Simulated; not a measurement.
**Does relaxation matter for the field gradients of CdSe with fluorine replacing Se?**

Start: a supercell of CdSe (wurtzite type, P6_3mc) built from an entry of the Crystallography Open Database (COD) (the entry's cell lengths or inner coordinates differ somewhat from later room-temperature determinations), with all atoms left at the host's positions.

Space group P3m1 (No. 156); a = 8.6000, c = 14.0400 Å, γ = 120.00°.

| site | Wyckoff | site symmetry | x | y | z |
| --- | --- | --- | --- | --- | --- |
| Cd1 | 1a | 3m. | 0.0000 | 0.0000 | 0.0000 |
| Cd2 | 1a | 3m. | 0.0000 | 0.0000 | 0.5000 |
| Cd3 | 3d | .m. | 0.0000 | 0.5000 | 0.0000 |
| Cd4 | 3d | .m. | 0.0000 | 0.5000 | 0.5000 |
| Cd9 | 3d | .m. | 0.1667 | 0.8333 | 0.2500 |
| Cd10 | 3d | .m. | 0.1667 | 0.8333 | 0.7500 |
| Cd15 | 1c | 3m. | 0.6667 | 0.3333 | 0.2500 |
| Cd16 | 1c | 3m. | 0.6667 | 0.3333 | 0.7500 |
| F | 1a | 3m. | 0.0000 | 0.0000 | 0.1925 |
| Se18 | 1a | 3m. | 0.0000 | 0.0000 | 0.6925 |
| Se19 | 3d | .m. | 0.0000 | 0.5000 | 0.1925 |
| Se20 | 3d | .m. | 0.0000 | 0.5000 | 0.6925 |
| Se25 | 3d | .m. | 0.1667 | 0.8333 | 0.4425 |
| Se26 | 3d | .m. | 0.1667 | 0.8333 | 0.9425 |
| Se31 | 1c | 3m. | 0.6667 | 0.3333 | 0.4425 |
| Se32 | 1c | 3m. | 0.6667 | 0.3333 | 0.9425 |

One atom of each set is listed.

All values are calculated (DFT, PBE, plane waves and PAW, scalar-relativistic, 420 eV cutoff, Γ-centred 3×3×2 k-points, Fermi–Dirac smearing 0.01 eV, cell charge +1), not measured.

The largest force at the start is 0.61 eV/Å. Relaxing the ions at fixed cell moves them by 0.250 Å at most (atom 1, Cd) and 0.104 Å rms.

| site | moved (Å) | first shell before | first shell after | V_zz before (10²¹ V/m²) | η before |
| --- | --- | --- | --- | --- | --- |
| Cd1 | 0.250 | 3 Se at 2.61 Å; also 1 F at 2.70 Å | 1 F at 2.38 Å, 3 Se at 2.63 Å | 16.23 | 0.00 |
| Cd2 | 0.087 | 4 Se at 2.61–2.70 Å | 4 Se at 2.61–2.64 Å | 2.48 | 0.00 |
| Cd4 | 0.060 | 4 Se at 2.61–2.70 Å | 4 Se at 2.65 Å | 2.38 | 0.24 |
| Cd9 | 0.050 | 3 Se at 2.61–2.70 Å; also 1 F at 2.61 Å | 3 Se at 2.62–2.64 Å; also 1 F at 2.66 Å | 12.95 | 0.18 |
| Cd10 | 0.112 | 4 Se at 2.61–2.70 Å | 4 Se at 2.63–2.67 Å | 4.23 | 0.01 |
| Cd15 | 0.196 | 4 Se at 2.61–2.70 Å | 4 Se at 2.59–2.65 Å | 1.90 | 0.00 |
| F | 0.074 | 4 Cd at 2.61–2.70 Å | 4 Cd at 2.38–2.66 Å | -1.40 | 0.00 |
| Se18 | 0.002 | 4 Cd at 2.61–2.70 Å | 4 Cd at 2.61–2.63 Å | -0.47 | 0.00 |
| Se20 | 0.062 | 4 Cd at 2.61–2.70 Å | 4 Cd at 2.63–2.65 Å | -0.17 | 0.67 |
| Se25 | 0.126 | 4 Cd at 2.61–2.70 Å | 4 Cd at 2.62–2.65 Å | 4.57 | 0.01 |
| Se26 | 0.091 | 4 Cd at 2.61–2.70 Å | 4 Cd at 2.62–2.67 Å | 4.47 | 0.36 |
| Se31 | 0.084 | 4 Cd at 2.61–2.70 Å | 4 Cd at 2.59–2.65 Å | -0.68 | 0.00 |
| Se32 | 0.170 | 4 Cd at 2.61–2.70 Å | 4 Cd at 2.61–2.67 Å | -1.77 | 0.00 |

(1) What are V_zz and η after the relaxation?

Answers

(1) 

```
site  V_zz after  η after  change of V_zz
 Cd1        8.48     0.00           -7.75
 Cd2       -2.33     0.00           -4.81
 Cd4       -0.56     0.86           -2.94
 Cd9       15.10     0.02           +2.15
Cd10       -1.26     0.68               –
Cd15       -4.57     0.00           -6.47
   F        1.56     0.00           +2.96
Se18        3.15     0.00           +3.62
Se20        2.27     0.08               –
Se25        6.10     0.23           +1.53
Se26        5.24     0.67           +0.77
Se31        1.89     0.00           +2.57
Se32       -1.05     0.00           +0.72
```

The largest change of V_zz along a kept axis is on Cd1, from 16.23 to 8.48. Small gradients that grow severalfold: Se18 (-0.47 to 3.15), Se20 (-0.17 to 2.27). In per cent, |V_zz| changes by -48 to +17 on Cd, -41 to +33 on Se (all sites that start above 0.5, bar those whose gradient vanishes or changes sign or whose main axis turns by over 40°). Where |V_zz| stays above 0.1 and the axes keep their order, η moves most on Cd4, from 0.24 to 0.86. V_zz changes sign on Cd2 (same axis), Cd4 (axis turned by 17°), Cd15 (same axis), F (same axis), Se31 (same axis), Se18 (same axis). On Cd10, Se20 the largest principal value lies along another axis in the second run, so the two V_zz can't be compared directly. The table leaves out 3 of the 16 sites, with |V_zz| up to 8.38; their tensors move by 1.87 at most along any direction. The statements above cover all sites. The host's own positions weren't relaxed first, so part of the change far from the defect can be the host's relaxation.

The defect repeats with the cell of 32 atoms, so it feels its images: sites between two images don't show the values beside a lone defect, and zeros or small values of η there can come from the images' arrangement. Cd and Se carry a gradient in the pure host already, so the values there aren't the defect's effect alone. A uniform background compensates the cell's charge. Without spin–orbit coupling (the program notes it for Cd) the gradients can shift by some per cent, and by up to a factor of two, as the program warns. With a gap of 0.3 eV on this mesh, small gradients can still move by 0.1 × 10²¹ V/m² or more as the k-mesh gets denser.
Before: The neighbours have not yet relaxed around the defect (largest force 0.61 eV/Å), so a real crystal will differ.
After: The relaxation keeps the site symmetry 3m of the start, so the impurity can move only along its axis; a start off the site could end lower.

Time and hardware: of two timed runs behind this (inputs of 32 atoms), the shorter took 49 s of wall time and the longer 3.7 min, on 4 threads of Intel Xeon Platinum 8488C (Sapphire Rapids). Launch command: `dft run input.yaml --threads 4 --pin off --max-ram 8192MiB --backend cpu --events-out ev --progress --plain --runs-dir out`. The machines were shared with other jobs. The program was a development build.
